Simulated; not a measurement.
Relaxed candidate structures of TaAs:

**A**
```cif
data_As4Ta4
_chemical_formula_sum 'Ta4 As4'
_space_group_name_H-M_alt 'P 1'
_space_group_IT_number 1
_cell_length_a 6.18009
_cell_length_b 3.43492
_cell_length_c 6.52590
_cell_angle_alpha 90.000
_cell_angle_beta 90.000
_cell_angle_gamma 90.000
loop_
_space_group_symop_operation_xyz
  'x, y, z'
loop_
_atom_site_label
_atom_site_type_symbol
_atom_site_fract_x
_atom_site_fract_y
_atom_site_fract_z
_atom_site_occupancy
Ta1 Ta 0.00679 0.25000 0.18361 1
Ta2 Ta 0.50679 0.25000 0.31639 1
Ta3 Ta 0.99321 0.75000 0.81639 1
Ta4 Ta 0.49321 0.75000 0.68361 1
As1 As 0.19159 0.25000 0.57078 1
As2 As 0.69159 0.25000 0.92922 1
As3 As 0.80841 0.75000 0.42922 1
As4 As 0.30841 0.75000 0.07078 1
```

**B**
```cif
data_As2Ta2
_chemical_formula_sum 'Ta2 As2'
_space_group_name_H-M_alt 'P 1'
_space_group_IT_number 1
_cell_length_a 6.27784
_cell_length_b 6.27784
_cell_length_c 6.27784
_cell_angle_alpha 148.304
_cell_angle_beta 148.304
_cell_angle_gamma 45.437
loop_
_space_group_symop_operation_xyz
  'x, y, z'
loop_
_atom_site_label
_atom_site_type_symbol
_atom_site_fract_x
_atom_site_fract_y
_atom_site_fract_z
_atom_site_occupancy
Ta1 Ta 0.99899 0.99899 0.00000 1
Ta2 Ta 0.74899 0.24899 0.50000 1
As1 As 0.41701 0.41701 0.00000 1
As2 As 0.16701 0.66701 0.50000 1
```

**C**
```
TaAs
1.0
    4.28865     0.00000     0.00000
   -2.14433     3.71408     0.00000
    0.00000     0.00000    10.60313
As Ta
4 4
Direct
  0.00000   0.00000   0.58126
  0.00000   0.00000   0.08126
  0.33333   0.66667   0.84495
  0.66667   0.33333   0.34495
  0.00000   0.00000   0.82677
  0.00000   0.00000   0.32677
  0.33333   0.66667   0.46969
  0.66667   0.33333   0.96969
```

**D**
```xyz
4
Lattice="-1.8130 1.8130 5.1783 1.8130 -1.8130 5.1783 1.8130 1.8130 -5.1783" Properties=species:S:1:pos:R:3 pbc="T T T"
Ta     0.0000     1.8130     2.5892
Ta     0.0000     0.0000     0.0000
As     0.0000     0.0000     5.1783
As     1.8130     0.0000     2.5892
```

**E**
```
CELL_PARAMETERS angstrom
      5.59411     0.00000     0.00000
     -2.79705     4.84464     0.00000
      0.00000     0.00000     4.21786
ATOMIC_POSITIONS crystal
  Ta 0.50000 0.00000 0.00000
  Ta 0.50000 0.50000 0.00000
  Ta 0.00000 0.50000 0.00000
  As 0.00000 0.00000 0.00000
  As 0.33333 0.66667 0.50000
  As 0.66667 0.33333 0.50000
```

**Question.** Rank these by energy per atom (lowest first), as PBEsol (plane waves to 420 eV, PAW, scalar-relativistic) gives it.

**Answer.** B (reference), A (+0.06 eV/atom), E (+0.44 eV/atom), D (+0.59 eV/atom), C (+0.68 eV/atom)

Each run could gain symmetry but not lose that of its start, so entries can be saddle points. B has the NbAs structure type (I4_1md), the known structure of TaAs. The others are hypothetical cells, placed on other structure types or drawn at random. Energies are at zero temperature and pressure, without zero-point motion. Each cell has its own k-point mesh; energy differences are given only to the digits this allows. No spin polarisation in the result.
